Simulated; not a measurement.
## CsK under compression: one row to predict

The cell was found from a structure generator's guess, not taken from experiment.

The calculation used an electronic-structure code, DFT PBE, scalar-relativistic, plane waves, PAW. Cutoff 420 eV, Γ-centred 8×8×8 mesh (4-atom cell), Gaussian smearing of 0.10 eV, no spin polarisation.

```yaml
crystal:
  lattice:
    - [0.00000, 5.69990, 5.69990]
    - [5.69990, 0.00000, 5.69990]
    - [5.69990, 5.69990, 0.00000]
  atoms:
    - { symbol: K, position: [0.00000, 0.00000, 0.00000] }
    - { symbol: K, position: [0.25000, 0.25000, 0.25000] }
    - { symbol: Cs, position: [0.50000, 0.50000, 0.50000] }
    - { symbol: Cs, position: [0.75000, 0.75000, 0.75000] }
```

The cell was set to several volumes, with shape and atoms relaxed at each where symmetry leaves them free. Pressure is positive in compression, and energies count from the lowest row. No row has a gap on its mesh.

```csv
row,V (Å³/atom),P (GPa),ΔE (meV/atom)
1,81.481,0.41,12.6
2,84.258,0.28,6.7
3,87.036,?,?
4,89.814,0.08,0.6
5,92.592,0.00,0.0
6,95.369,-0.07,0.7
7,98.147,-0.14,2.6
8,101.851,-0.21,6.6
```

Q: Find B = −V·ΔP/ΔV from rows 4 and 6 and from rows 1 and 2, and from the two its slope B′ and its value B0 at zero pressure.

A: Rows 4 and 6 give −(89.814 + 95.369)/2 × (-0.07 − (0.08))/(95.369 − 89.814) = 2.5 GPa at a mean pressure of 0.00 GPa. Rows 1 and 2 give −(81.481 + 84.258)/2 × (0.28 − (0.41))/(84.258 − 81.481) = 3.9 GPa at a mean pressure of 0.34 GPa. So B′ = (3.9 − 2.5)/(0.34 − (0.00)) = 4.12 and B0 = 2.5 − 4.12 × (0.00) = 2.5 GPa. A third-order Birch–Murnaghan fit to all the energies gives B0 = 2.6 GPa and B′ = 3.5.

Q: Estimate the pressure and energy of row 3.

A: From row 5, V0 = 92.592 × (1 + (0.00)/2.5) = 92.592 Å³/atom. Murnaghan's form P = (B0/B′)·[(V0/V)^B′ − 1] gives (2.5/4.12) × [(92.592/87.036)^4.12 − 1] = 0.18 GPa; the computed pressure is 0.17 GPa, so the estimate is off by +0.01 GPa. The work of compression from row 4, with the mean of the two pressures, gives ΔE = 0.6 + (0.18 + 0.08)/2 × (89.814 − 87.036)/160.2 × 1000 = 2.9 meV/atom (1 eV/Å³ = 160.2 GPa); the computed value is 2.8 meV/atom.

All volumes keep the k mesh of the relaxed cell. A structure relaxed within its symmetry needn't be a true minimum.

Wall times with 4 atoms in the input, where recorded: PBE single point (7 runs), 9.8 to 12 s each; PBE cell relaxation, 29 s. They ran on one thread of Arm Neoverse V2. Launch command: `dft run input.yaml --threads 1 --pin off --max-ram 2048MiB --backend cpu --events-out ev --progress --plain --runs-dir out`. Each time covers all that its run computed. The hosts were shared with other jobs. The program was a development build.
